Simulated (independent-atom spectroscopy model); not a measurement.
Computed as the mass-weighted sum of elemental attenuation coefficients from the Elam tables. Densities come from database cells, mostly DFT-relaxed, and some compounds are hypothetical. Photon energy 59.54 keV.

Question: Order these materials by narrow-beam half-value layer (mm), smallest first.
A. PrMoBrO₄ (4.541 g/cm³)
B. SmHgPd (11.649 g/cm³)
C. ErCr₂Si₂C (6.904 g/cm³)
D. Pr₄Mg₇Ge₆ (4.932 g/cm³)
E. Ru₃Os (14.953 g/cm³)
F. Be (1.85 g/cm³)

Answer: B (0.0839), E (0.101), C (0.139), D (0.246), A (0.280), F (25.1).
